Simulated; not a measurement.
TlSbS2: what symmetry allows forces and stress to be

```xyz
4
Lattice="4.0545 -0.0299 -0.1081 -0.0299 4.0545 -0.1081 -0.1528 -0.1528 6.2548" Properties=species:S:1:pos:R:3 pbc="T T T"
Tl    0.1930    0.1930    0.0069
Sb    1.7024    1.7024    3.1250
S    -0.0964   -0.0964    2.9281
S     2.0728    2.0728   -0.0214
```

The calculation used DFT PBE, scalar-relativistic, plane waves, PAW.

Settings: cutoff 420 eV, Γ-centred mesh 10×10×6 on the computed 4-atom cell, Gaussian smearing of 0.10 eV; no spin polarisation.

This distorted cell has space group Cm, with 2 operations.

**Question.** Without a calculation: in which directions can each atom feel a force?

**Answer.** A force must be left unchanged by every operation that keeps its atom in place, so it lies in the space that those operations leave fixed. Atoms that the group maps onto each other feel forces of one size.
| atom | site symmetry | operations at the site | equivalent to atom | allowed force (Cartesian) |
| --- | --- | --- | --- | --- |
| Tl1 | m | 2 | 1 | in the plane normal to (0.71, -0.71, 0.00) |
| Sb2 | m | 2 | 2 | in the plane normal to (0.71, -0.71, 0.00) |
| S3 | m | 2 | 3 | in the plane normal to (0.71, -0.71, 0.00) |
| S4 | m | 2 | 4 | in the plane normal to (0.71, -0.71, 0.00) |

That leaves 8 independent force components of 12, tied by 2 conditions that the forces sum to zero, so 6 remain. A relaxation in this cell that keeps the symmetry moves the atoms in these directions alone.

**Question.** And the stress tensor?

**Answer.** It must be invariant under the point group, which leaves 4 independent components: xx = yy, yz = xz.

**Question.** Do the computed values obey this?

**Answer.** Yes. Forces (eV/Å):
```
Tl1 -0.573 -0.573 -0.214
Sb2  0.111  0.111 -0.073
S3   0.171  0.171  0.524
S4   0.290  0.290 -0.237
```

Stress (GPa, compression positive, xx yy zz yz xz xy): 2.33 2.33 -2.84 0.15 0.15 0.74. The program imposes the same operations on density, forces and stress, so this confirms the analysis and is no independent test of the calculation.

Spin–orbit coupling is left out, which can shift energies with elements as heavy as these.

Cost: the PBE single point behind this (4 atoms in its input) took 72 s (wall time) on one thread (processor not recorded). The command was `dft run input.yaml --threads 1 --pin off --max-ram 1331MiB --backend cpu --events-out ev --progress --plain --runs-dir out`. The program was a development build.
